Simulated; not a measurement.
CdS:
```xyz
2
Lattice="0.0000 2.9389 2.9389 2.9389 0.0000 2.9389 2.9389 2.9389 0.0000" Properties=species:S:1:pos:R:3 pbc="T T T"
S      4.4084     4.4084     4.4084
Cd     0.0000     0.0000     0.0000
```

Relaxed with r²SCAN.

Task: Give charges and volumes of the independent atoms from Bader basins, plane-wave PAW r²SCAN.

Result: 

```tsv
atom	Bader charge (e)	Bader volume (Å³)
S1	-0.94	30.0
Cd2	+0.94	20.8
```

Space group F-43m (zinc blende). Symmetry was held in the r²SCAN relaxation.

Potentials: the later of the program's two PAW sets.
